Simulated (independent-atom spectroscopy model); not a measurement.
Model calculation of the angle-resolved photoelectron peak ratio of a uniform film on a substrate, with effective attenuation lengths from TPP-2M inelastic mean free paths (nominal band gaps) corrected for elastic scattering by the single-scattering albedo, Dirac-Hartree-Slater cross sections, magic-angle geometry in the dipole approximation. Angles are from the surface normal. Film HfN (12.16 g/cm³) on InP (4.81 g/cm³), photon energy 9251.7 eV, peaks Hf 3p3/2 (film) and In 2p3/2 (substrate).

Attenuation lengths: 6.95 nm for the film peak in the film, 5.51 nm for the substrate peak in the film and 8.48 nm in the substrate.

Q: The model is R = R∞·[1 − exp(−d/(L_f cos θ))]/exp(−d/(L_s cos θ)), with L_f and L_s the lengths of the film and substrate peaks in the film, and R∞ = 1.144 the ratio of the two bulk signals. How thick is the film?

| emission angle (°) | film/substrate ratio |
| --- | --- |
| 0 | 40.6 |
| 10 | 43.0 |
| 20 | 51.7 |
| 30 | 72.7 |
| 40 | 127 |
| 45 | 190 |

A: d = 20 nm. At normal emission 1 − exp(−d/L_f) = 0.944 and exp(−d/L_s) = 0.0266, which gives R ≈ 40.6.
